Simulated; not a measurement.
Zr:
```xyz
3
Lattice="5.0427 0.0000 0.0000 -2.5213 4.3671 0.0000 0.0000 0.0000 3.1489" Properties=species:S:1:pos:R:3 pbc="T T T"
Zr     0.0000     0.0000     0.0000
Zr     0.0000     2.9114     1.5745
Zr     2.5213     1.4557     1.5745
```

Relaxed with PBE. Special points in fractions of this cell's reciprocal vectors: Γ (0.000, 0.000, 0.000); M (0.500, 0.000, 0.000); K (0.333, 0.333, 0.000); A (0.000, 0.000, 0.500); L (0.500, 0.000, 0.500); H (0.333, 0.333, 0.500).

Question: List the band energies nearest the Fermi level at these points for PBE with spin–orbit coupling (plane waves, PAW).

Answer: In eV from the Fermi level; about four levels below and three above (degenerate sets whole), none deeper than 8.9 eV; points with the same levels are listed once.

```
k                    below                above
-  -----------------------  -------------------
Γ  -0.45 -0.45 -0.22 -0.22  0.79 0.79 1.52 1.52
M  -0.52 -0.52 -0.03 -0.03  0.64 0.64 1.08 1.08
K  -0.49 -0.49 -0.09 -0.09  0.14 0.14 0.56 0.56
A  -1.89 -1.89 -1.42 -1.42  1.10 1.10 1.20 1.20
L  -0.82 -0.82 -0.53 -0.53  0.27 0.27 0.88 0.88
H  -1.09 -1.09 -1.07 -1.07  0.48 0.48 0.55 0.55
```

Space group P6/mmm. This is a known high-pressure phase of the composition, computed here at zero pressure and temperature. The cell was relaxed with PBE under the symmetry of its start; whether a distortion lowers the energy is not shown. No spin polarisation was allowed.

Potentials: the earlier of the program's two PAW sets.
